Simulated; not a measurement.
Starting cell, TaAgO$_{3}$ (space group R-3c):

```
CELL_PARAMETERS angstrom
      2.70645     1.56257     4.57259
     -2.70645     1.56257     4.57259
      0.00000    -3.12514     4.57259
ATOMIC_POSITIONS crystal
  Ta 0.50000 0.50000 0.50000
  Ta 0.00000 0.00000 0.00000
  O  0.32457 0.17543 0.75000
  O  0.75000 0.32457 0.17543
  O  0.17543 0.75000 0.32457
  O  0.25000 0.67543 0.82457
  O  0.67543 0.82457 0.25000
  O  0.82457 0.25000 0.67543
  Ag 0.75000 0.75000 0.75000
  Ag 0.25000 0.25000 0.25000
```

The atoms are displaced by Q × the pattern below (from a DFPT mode at Γ, largest move 1; Q in Å), at fixed cell.

| atom | x | y | z |
|---|---|---|---|
| Ta1 | 0.000 | 0.000 | 0.792 |
| Ta2 | 0.000 | 0.000 | 0.792 |
| O3 | 0.000 | 0.248 | -0.737 |
| O4 | -0.215 | -0.124 | -0.737 |
| O5 | 0.215 | -0.124 | -0.737 |
| O6 | -0.215 | -0.124 | -0.737 |
| O7 | 0.000 | 0.248 | -0.737 |
| O8 | 0.215 | -0.124 | -0.737 |
| Ag9 | 0.000 | 0.000 | -1.000 |
| Ag10 | 0.000 | 0.000 | -1.000 |

The numbers are results of LDA (plane waves to 420 eV, PAW, scalar-relativistic), not measurements. k mesh 8×8×8 (Γ-centred), Fermi-Dirac smearing 0.05 eV. Energies are smeared free energies. Spin-orbit coupling is left out, though Ta is heavy. TaAgO3 is run without spin polarisation. TaAgO3 was relaxed with its symmetry unable to fall. The relaxation of TaAgO3 began in R3c and ended in this group. The zero of ΔE is the undisplaced structure.

| Q (Å) | ΔE (meV/cell) |
|---|---|
| -0.2800 | withheld |
| -0.2333 | 544 |
| -0.1867 | 278 |
| -0.1400 | 117 |
| -0.0933 | 37 |
| -0.0467 | 7 |
| 0.0000 | 0 |
| 0.0467 | 7 |
| 0.0933 | 37 |
| 0.1400 | 117 |
| 0.1867 | 278 |
| 0.2333 | 544 |
| 0.2800 | withheld |

### Question
Fit an even polynomial form (powers 2, 4, 6) to the given rows and predict ΔE at Q = -0.2800.

### Answer
Least squares on the 11 given rows: ΔE = (2790)·Q² + (178100)·Q⁴ + (-841200)·Q⁶, in meV/cell with Q in Å; root-mean-square residual 0.2 meV/cell. At -0.2800 the fit gives 908 meV/cell; the calculation gives 935 meV/cell, so the extrapolation is off by -27 (-2.9 %). The quadratic term alone would give 219 meV/cell.

(For displaced atoms, the force is minus the slope of the energy, and its curvature is a force constant, which sets phonon frequencies.)
